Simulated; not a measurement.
MgO (wurtzite). The slice is one period of a (1 -1 0 0) plane (indices of the conventional cell) through atoms, with edges u (3.30 Å) and v (5.02 Å, at 90° to u); positions are given as fractions (u, v). Atoms: Mg at (0.00, 0.60); O at (0.00, 0.00). Other atoms lie within 1 Å of the plane.

These are PBEsol (plane waves to 420 eV, PAW, scalar-relativistic) values and carry that method's errors. k mesh 11×11×7. These are valence fields of a PAW run, semicore shells included where kept as valence: close to a nucleus they are smooth pseudo fields. MgO was relaxed with its symmetry unable to fall. This structure of MgO comes from the Materials Project and wasn't matched to a measured cell, so whether it has been observed is unchecked; the measured ambient cells at hand have space group No. 225.

```
|443210000000001234|
|985210000000001258|
|874210000000001247|
|442100000000000124|
|221000000000000012|
|110000000000000001|
|000000000000000000|
|000000000000000000|
|000000000000000000|
|000000000000000000|
|000000000000000000|
|000000000000000000|
|000000000000000000|
|000000000000000000|
|000000000000000000|
|000000000000000000|
|000000000000000000|
|000000000000000000|
|000000000000000000|
|000000000000000000|
|000000000000000000|
|000000000000000000|
|211000000000000011|
|432100000000000123|
|874210000000001247|
|985210000000001258|
|444210000000001244|
|012210000000001221|
```
Scale: ten equal steps from 0.00 (start of '0') to 0.62 (end of '9'), in the order '0123456789'. Values: density of the highest valence band (whole band, smooth part) in e/Å³. The map has 18 points along u (one character each, u = 0 at the left) and 28 along v (v = 0 in the bottom row). 

Task: Around which element is the density of the highest valence band (whole band, smooth part) largest on this plane?

Result: O. Mean over a disc round each atom, of radius 0.45 times the shortest bond: O 0.251, Mg 0.006 e/Å³.
